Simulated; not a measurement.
MgO in space group P4_2/mnm (No. 136; Mg on 4g, O on 4f) at seven volumes, PBEsol (plane waves, PAW), shape and atoms relaxed at each. One row is withheld.

```tsv
V (Å³/atom)	P (GPa)	gap on the k-mesh (eV)
11.316	?	?
11.689	7.18	3.63
12.062	3.42	3.50
12.435	-0.01	3.37
12.808	-3.05	3.25
13.181	-5.70	3.12
13.554	-8.01	3.00
```

### Question
Fit the shown pressures and predict the withheld one.

### Answer
P = (3/2)B₀(x^(7/2) − x^(5/2))[1 + (3/4)(B′ − 4)(x − 1)] with x = (V₀/V)^(2/3). Least squares on the six rows gives V₀ = 12.433 Å³/atom, B₀ = 106 GPa, B′ = 3.05. At V = 11.316, x = 1.0648 and P = 11.49 GPa. The run itself gave 10.48 GPa.

### Question
Do the same for the gap.

### Answer
A parabola in y = ln(V/V₀) gives E_g = 3.37 + (-4.2)y + (-1)y² eV; at y = -0.0941 that is 3.76 eV. The run gave 3.69 eV, below the extrapolated parabola. The relaxed cell also changes shape on this last step: from V = 11.689 to 11.316 Å³/atom, a shrinks from 5.343 to 5.211 Å while c grows from 3.276 to 3.334 Å. A fit in volume alone, for the pressure or the gap, can't foresee this from the other rows.

The start of the workflow was typed in or built on a structure type; neither database checked (COD, Materials Project) lists it. It is not the phase usual at ambient conditions (space group No. 225). Symmetry was held in the PBEsol relaxation; phonons on a q-mesh show no instability.

Potentials: the later of the program's two PAW sets.
